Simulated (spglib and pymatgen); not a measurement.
# ZrW2 in Fd-3m

Space group Fd-3m, origin choice 1 (No. 227); a = b = c = 7.6385 Å, α = β = γ = 90.00°

```
atom  site  symmetry       x       y       z
----  ----  --------  ------  ------  ------
Zr      8b      -43m  0.5000  0.5000  0.5000
W      16c      .-3m  0.1250  0.1250  0.1250
```

### Question
Expand the sites to the full conventional cell.

### Answer
24 atoms, in fractional coordinates:

| atom | x | y | z |
|---|---|---|---|
| Zr | 0.0000 | 0.0000 | 0.5000 |
| Zr | 0.0000 | 0.5000 | 0.0000 |
| Zr | 0.2500 | 0.2500 | 0.7500 |
| Zr | 0.2500 | 0.7500 | 0.2500 |
| Zr | 0.5000 | 0.0000 | 0.0000 |
| Zr | 0.5000 | 0.5000 | 0.5000 |
| Zr | 0.7500 | 0.2500 | 0.2500 |
| Zr | 0.7500 | 0.7500 | 0.7500 |
| W | 0.1250 | 0.1250 | 0.1250 |
| W | 0.1250 | 0.3750 | 0.3750 |
| W | 0.1250 | 0.6250 | 0.6250 |
| W | 0.1250 | 0.8750 | 0.8750 |
| W | 0.3750 | 0.1250 | 0.3750 |
| W | 0.3750 | 0.3750 | 0.1250 |
| W | 0.3750 | 0.6250 | 0.8750 |
| W | 0.3750 | 0.8750 | 0.6250 |
| W | 0.6250 | 0.1250 | 0.6250 |
| W | 0.6250 | 0.3750 | 0.8750 |
| W | 0.6250 | 0.6250 | 0.1250 |
| W | 0.6250 | 0.8750 | 0.3750 |
| W | 0.8750 | 0.1250 | 0.8750 |
| W | 0.8750 | 0.3750 | 0.6250 |
| W | 0.8750 | 0.6250 | 0.3750 |
| W | 0.8750 | 0.8750 | 0.1250 |

Structure: Materials Project mp-675, relaxed with DFT. By spglib and pymatgen, symprec 0.01 Å.
